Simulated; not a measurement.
## CaH₂Pt: competing structures

Level of theory: DFT PBE, scalar-relativistic, plane waves, PAW. All cells share a 420 eV cutoff and Γ-centred k meshes spaced at most about 0.3 Å⁻¹ (about 0.25 or finer for metals, 2π included). No spin polarisation.

Energies over the elements count from the elements' standard structures at the same level (H₂ as a molecule), with no fitted energy shifts.

All energies are static (0 K, no zero-point motion). Only the structures computed here compete, so a lower one can exist. These runs have no spin–orbit coupling, which can matter for Pt. With hydrogen, zero-point motion can shift formation energies by some tens of meV/atom.

Invented guesses were relaxed alike, and ends that match in structure were merged. ΔE counts from the first row. Coordination counts H atoms around Ca and Pt (those within 1.25 times the shortest such distance or 1.15 times the sum of covalent radii, 1.27 where that leaves under three; the shortest distance is added where it exceeds 1.18 times the sum of covalent radii). The ends were matched against large subsets of the Crystallography Open Database and the Materials Project, so a missing match doesn't prove that a structure is unreported.

```csv
#,reached from,type and space group,atoms,Å³/atom,coordination,ΔE (meV/atom),gap on mesh (eV),in databases
1,Co2SbAs type (P-6m2),P-6m2 (No. 187),4,12.1,"Ca 6, Pt 6",0,0.00,no match
2,TiAlAu2 type (P4/mmm),P4/mmm (No. 123),4,12.0,"Ca 8, Pt 8 from 2.7 Å",288,0.00,no match
3,random cell,P6/mmm (No. 191),4,16.4,"Ca 6, Pt 12 from 3.6 Å",560,0.00,no match
```

The lowest: Space group P-6m2 (No. 187), hexagonal, a = 3.464 Å, c = 4.675 Å. Around Ca lie 6 H at 2.46 Å and 6 Pt at 3.08 Å; H has 1 H at 1.80 Å, 3 Pt at 2.19 Å and 3 Ca at 2.46 Å; Pt is surrounded by 6 H at 2.19 Å and 6 Ca at 3.08 Å. Its energy over the elements is −0.02 eV/atom. The formation energy is too near zero to say whether this cell lies below the elements. An observed structure of this formula, if there is one, may be missing.

```yaml
crystal:
  lattice:
    - [3.46350, 0.00000, 0.00000]
    - [-1.73175, 2.99948, 0.00000]
    - [0.00000, 0.00000, 4.67482]
  atoms:
    - { symbol: Ca, position: [0.00000, 0.00000, 0.50000] }
    - { symbol: H, position: [0.66667, 0.33333, 0.19217] }
    - { symbol: H, position: [0.66667, 0.33333, 0.80783] }
    - { symbol: Pt, position: [0.33333, 0.66667, 0.00000] }
```

The second: Space group P4/mmm (No. 123), tetragonal, a = 2.925 Å, c = 5.626 Å. Ca is surrounded by 8 H at 2.36 Å, 2 Pt at 2.81 Å and 4 Ca at 2.92 Å; H is surrounded by 1 H at 2.29 Å, 4 Ca at 2.36 Å, 4 Pt at 2.66 Å and 4 H at 2.92 Å; around Pt lie 8 H at 2.66 Å, 2 Ca at 2.81 Å and 4 Pt at 2.92 Å. Counting H atoms around Ca and Pt, the first has Ca 6, Pt 6 and the second has Ca 8, Pt 8 from 2.7 Å. Cells relaxed within their symmetry can be saddle points.

```yaml
crystal:
  lattice:
    - [2.92454, 0.00000, 0.00000]
    - [0.00000, 2.92454, 0.00000]
    - [0.00000, 0.00000, 5.62613]
  atoms:
    - { symbol: Ca, position: [0.50000, 0.50000, 0.50000] }
    - { symbol: H, position: [0.00000, 0.00000, 0.70375] }
    - { symbol: H, position: [0.00000, 0.00000, 0.29625] }
    - { symbol: Pt, position: [0.50000, 0.50000, 0.00000] }
```

Some types were kept out of the candidates beforehand, so the set may lack a known form.
